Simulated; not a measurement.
BaTe (rock salt, Fm-3m), a = b = c = 7.065 Å, α = β = γ = 90.00°; the cell used has 2 atoms.

Relaxed with PBE.

Task: Decompose the optical modes at the zone centre into irreducible representations, and say which are infrared and Raman allowed.

Result: Point group m-3m: Γ_opt = T1u. Infrared: T1u. Raman: none.

Task: Assign frequencies (DFPT, PBE (plane waves, PAW); without the LO–TO term).

Result: T1u 88 cm⁻¹.

Symmetry was held in the PBE relaxation; of distortions, only those at the zone centre were tested. Scalar-relativistic: spin–orbit coupling is off unless named, which matters more the heavier the elements.

Potentials: the later of the program's two PAW sets.
